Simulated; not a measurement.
Input:

Co:
```yaml
crystal:
  lattice:
    - [2.45593, 0.00000, 0.00000]
    - [-1.22797, 2.12690, 0.00000]
    - [0.00000, 0.00000, 3.96777]
  atoms:
    - { symbol: Co, position: [0.66667, 0.33333, 0.25000] }
    - { symbol: Co, position: [0.33333, 0.66667, 0.75000] }
```

This is the PBEsol-relaxed structure. The run started spin-polarised and ended ferromagnetic. x, y and z are the axes in which the lattice vectors are written.

All from DFT-PBEsol with PAW potentials, unless another level is named. Estimate the Poisson's ratio.

0.29.

Next, the elastic constants (relaxed ions, GPa)?

C11 = 412, C12 = 192, C13 = 130, C33 = 462, C44 = 109.

Space group P6_3/mmc (hcp (Mg type)). Symmetry was held in the PBEsol relaxation. Magnetic state: ferromagnetic, chosen from 5 collinear starts compared on coarse meshes (ties went to the first, and starts can fall back to one state), not a proven ground state. Textbook magnetic order: ferromagnetic. As this level gives no gap, shear constants depend on the k-mesh and smearing (Fermi–Dirac, 0.1 eV here). On the denser mesh and wider smearing of the elastic run this cell carries a stress of 0.5 GPa.

Potentials: the earlier of the program's two PAW sets. The files were generated under PBE; for other functionals the program regenerates the frozen cores, and for LDA and PBEsol the local potential too.
